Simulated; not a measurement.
Cr₃GeN:
```
CELL_PARAMETERS angstrom
      3.81653     0.00000     0.00000
      0.00000     3.81653     0.00000
      0.00000     0.00000     3.81653
ATOMIC_POSITIONS crystal
  Ge 0.00000 0.00000 0.00000
  N  0.50000 0.50000 0.50000
  Cr 0.00000 0.50000 0.50000
  Cr 0.50000 0.50000 0.00000
  Cr 0.50000 0.00000 0.50000
```

Relaxed with PBE. Special points in fractions of this cell's reciprocal vectors: Γ (0.000, 0.000, 0.000); X (0.000, 0.500, 0.000); M (0.500, 0.500, 0.000); R (0.500, 0.500, 0.500).

Problem. List the band energies nearest the Fermi level at these points for PBE with spin–orbit coupling in a plane-wave PAW code.

Solution. In eV from the Fermi level; about four levels below and three above (degenerate sets whole), none deeper than 8.9 eV; points with the same levels are listed once.

```tsv
k	below	above
Γ	-0.12 -0.12 -0.12 -0.12 -0.08 -0.08	0.15 0.15 0.38 0.38 0.38 0.38
X	-0.17 -0.17 -0.13 -0.13	0.18 0.18 0.61 0.61
M	-0.26 -0.26 -0.17 -0.17	0.35 0.35 0.37 0.37
R	-1.14 -1.14 -1.14 -1.14 -1.09 -1.09	0.37 0.37 0.37 0.37
```

Space group Pm-3m (anti-perovskite). A made-up cell: these elements were put on the sites of a structure type; neither database checked (COD, Materials Project) lists it. COD files the formula under space group No. 113. Its standing as an ambient phase is unchecked. Symmetry was held in the PBE relaxation; whether a distortion lowers the energy is not shown. The workflow began spin-polarised and lost its moments.

Potentials: the earlier of the program's two PAW sets.
